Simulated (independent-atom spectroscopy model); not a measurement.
**Ion backscattering of SnIr₂Se₅**

Material: SnIr₂Se₅, density 8.077 g/cm³ (from a DFT-relaxed cell). Simulated ion backscattering from a thin film (Rutherford cross sections with L'Ecuyer screening, mean atomic weights, no energy loss or resonances); ideal resolution, and atoms about as light as the ion give no peak.

Conditions: 3 MeV ⁷Li ions, scattering angle 170°.

```csv
energy (keV),assignment,relative intensity,kinematic factor,cross section (b/sr)
2106,Se,48.6,0.7021,1.49
2372,Sn,21.1,0.7907,3.24
2595,Ir,100.0,0.8651,7.65
```

Task: How do the shares of the listed intensity compare with the atomic fractions?

Result: Ir: 58.9 % of the intensity, 25.0 % of the atoms; Se: 28.6 % of the intensity, 62.5 % of the atoms; Sn: 12.5 % of the intensity, 12.5 % of the atoms. The Rutherford cross section grows roughly as Z².
